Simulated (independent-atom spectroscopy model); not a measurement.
Model calculation of the angle-resolved photoelectron peak ratio of a uniform film on a substrate, with effective attenuation lengths from TPP-2M inelastic mean free paths (nominal band gaps) corrected for elastic scattering by the single-scattering albedo, Dirac-Hartree-Slater cross sections, magic-angle geometry in the dipole approximation. Angles are from the surface normal. Film ZnSe (4.97 g/cm³) on GaN (6.15 g/cm³), photon energy 9251.7 eV, peaks Se 2s (film) and Ga 2s (substrate).

Attenuation lengths: 9.66 nm for the film peak in the film, 10.1 nm for the substrate peak in the film and 9.61 nm in the substrate.

Question: The model is R = R∞·[1 − exp(−d/(L_f cos θ))]/exp(−d/(L_s cos θ)), with L_f and L_s the lengths of the film and substrate peaks in the film, and R∞ = 0.6213 the ratio of the two bulk signals. How thick is the film?

```tsv
emission angle (°)	film/substrate ratio
0	0.0890
10	0.0905
20	0.0951
30	0.104
40	0.119
45	0.129
50	0.144
55	0.163
```

Answer: d = 1.3 nm. At normal emission 1 − exp(−d/L_f) = 0.126 and exp(−d/L_s) = 0.879, which gives R ≈ 0.0890.
